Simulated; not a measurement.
SiSe$_{2}$ in space group Ibam (No. 72; Se on 8j, Si on 4a), r²SCAN+D4 in a plane-wave PAW code. The conduction-band minimum lies at X, with 1 equivalent valley. Second derivatives d²E/dk² of the lowest band at one valley (eV·Å²), along Cartesian directions:

| direction | d²E/dk² |
|---|---|
| [100] | 12.64 |
| [010] | 16.33 |
| [001] | 3.547 |
| [110] | 14.49 |
| [101] | 8.094 |
| [011] | 9.926 |

Q: Find the principal effective masses, the density-of-states mass and the conductivity mass.

A: Off-diagonal terms follow from H_xy = H[110] − (H_xx + H_yy)/2, and m*/mₑ = 7.620 eV·Å² over each eigenvalue: 0.47, 0.60, 2.1. One valley's DOS mass (m₁m₂m₃)^(1/3) = 0.85, conductivity mass 3/(Σ 1/mᵢ) = 0.70 mₑ.

Q: What effective density of states Nc follows at 300 K for parabolic valleys?

A: Nc = 2.509e19 × 1 × (0.85)^(3/2) ≈ 2.0e19 cm⁻³.

Q: With the computed static dielectric constant 5.88 (mean of the diagonal), estimate a hydrogenic donor's binding energy and radius.

A: E = 13.606 eV × 0.70/5.88² ≈ 280 meV; a = 0.529 Å × ε/m* ≈ 4.4 Å. Semilocal masses tend to be too small where the gap is.

Symmetry was held in the r²SCAN+D4 relaxation; of distortions, only those at the zone centre were tested. Scalar-relativistic: spin–orbit coupling is off unless named, which matters more the heavier the elements.

Potentials: the later of the program's two PAW sets.
